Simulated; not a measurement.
TiCo:
```cif
data_CoTi
_chemical_formula_sum 'Ti1 Co1'
_space_group_name_H-M_alt 'P 1'
_space_group_IT_number 1
_cell_length_a 2.98560
_cell_length_b 2.98560
_cell_length_c 2.98560
_cell_angle_alpha 90.000
_cell_angle_beta 90.000
_cell_angle_gamma 90.000
loop_
_space_group_symop_operation_xyz
  'x, y, z'
loop_
_atom_site_label
_atom_site_type_symbol
_atom_site_fract_x
_atom_site_fract_y
_atom_site_fract_z
_atom_site_occupancy
Ti1 Ti 0.00000 0.00000 0.00000 1
Co1 Co 0.50000 0.50000 0.50000 1
```
The run started spin-polarised and ended ferromagnetic.

Relaxed with PBE.

### Question
Tabulate the valence density and the electron localisation function along the shortest Ti–Ti contact (2.99 Å), plane-wave PAW PBE.

### Answer


```tsv
distance from Ti (Å)	density (e/Å³)	ELF
0.30	8.78	0.28
0.45	6.35	0.57
0.60	3.50	0.62
0.75	1.45	0.45
0.90	0.54	0.19
1.04	0.29	0.09
1.19	0.21	0.11
1.34	0.19	0.19
1.49	0.18	0.23
1.64	0.19	0.19
1.79	0.21	0.11
1.94	0.29	0.09
2.09	0.54	0.19
2.24	1.45	0.45
2.39	3.50	0.62
2.54	6.35	0.57
2.69	8.78	0.28
```

The density is the valence pseudo-density with augmentation charge, so density and ELF within about 1 Å of a nucleus are not all-electron values.

Space group Pm-3m (CsCl type). The cell was relaxed with PBE under the symmetry of its start. The final state is ferromagnetic, chosen from 3 collinear starts compared on coarse meshes (ties went to the first, and starts can fall back to one state), not a proven ground state.

Potentials: the later of the program's two PAW sets.
